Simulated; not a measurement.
Relaxed SiO$_{2}$ (space group Imma):

```xyz
12
Lattice="-2.6152 4.7257 4.4406 2.6152 -4.7257 4.4406 2.6152 4.7257 -4.4406" Properties=species:S:1:pos:R:3 pbc="T T T"
Si     0.0000     0.7835     7.4938
Si     2.6152     3.9422    -3.0533
Si     2.6152    -0.7835     3.0533
Si     0.0000     5.5092     1.3873
O      2.6152    -2.3629     3.3442
O      0.0000     7.0886     1.0964
O      1.3076     5.0960     2.2203
O      1.3076    -0.3703     2.2203
O      3.9228    -0.3703     2.2203
O     -1.3076     5.0960     2.2203
O      0.0000     0.0000     0.0000
O      0.0000     4.7257     0.0000
```

A phonon eigenvector at Γ is frozen into this cell: atom i moves by Q times the vector below, so Q is the largest atomic displacement, in Å. The cell is held.

```json
[
 {"atom": "Si1", "x": "0.008", "y": "0.000", "z": "0.000"},
 {"atom": "Si2", "x": "0.008", "y": "0.000", "z": "0.000"},
 {"atom": "Si3", "x": "0.008", "y": "0.000", "z": "0.000"},
 {"atom": "Si4", "x": "0.008", "y": "0.000", "z": "0.000"},
 {"atom": "O5", "x": "-0.215", "y": "0.000", "z": "0.000"},
 {"atom": "O6", "x": "-0.215", "y": "0.000", "z": "0.000"},
 {"atom": "O7", "x": "0.539", "y": "0.000", "z": "-0.842"},
 {"atom": "O8", "x": "0.539", "y": "0.000", "z": "-0.842"},
 {"atom": "O9", "x": "0.539", "y": "0.000", "z": "0.842"},
 {"atom": "O10", "x": "0.539", "y": "0.000", "z": "0.842"},
 {"atom": "O11", "x": "-0.893", "y": "0.000", "z": "0.000"},
 {"atom": "O12", "x": "-0.893", "y": "0.000", "z": "0.000"}
]
```

These are LDA (plane waves to 420 eV, PAW, scalar-relativistic) values and carry that method's errors. k mesh 6×6×6 (Γ-centred), fixed occupations. SiO2 was relaxed with its symmetry unable to fall. This structure of SiO2 comes from the Materials Project and wasn't matched to a measured cell, so whether it has been observed is unchecked; the measured ambient cells at hand have space group No. 92 or 136 or 152 or 180. The zero of ΔE is the undisplaced structure.

| Q (Å) | ΔE (meV/cell) |
|---|---|
| -0.2750 | 61.7 |
| -0.2292 | 22.1 |
| -0.1833 | 2.9 |
| -0.1375 | withheld |
| -0.0917 | -3.2 |
| -0.0458 | -1.0 |
| 0.0000 | 0.0 |
| 0.0458 | -1.0 |
| 0.0917 | -3.2 |
| 0.1375 | withheld |
| 0.1833 | 2.9 |
| 0.2292 | 22.1 |
| 0.2750 | 61.7 |

Task: Fit an even polynomial form (powers 2, 4, 6) to the given rows and predict ΔE at Q = -0.1375.

Result: Least squares on the 11 given rows: ΔE = (-534.8)·Q² + (18950)·Q⁴ + (-14440)·Q⁶, in meV/cell with Q in Å; root-mean-square residual 0.03 meV/cell. At -0.1375 the fit gives -3.4 meV/cell; the calculation gives -3.5 meV/cell, so the interpolation is off by 0.1 (+2.9 %). The quadratic term alone would give -10.1 meV/cell: it is negative, as the undisplaced cell is unstable along this move.

(For displaced atoms, the force is minus the slope of the energy, and its curvature is a force constant, which sets phonon frequencies.)
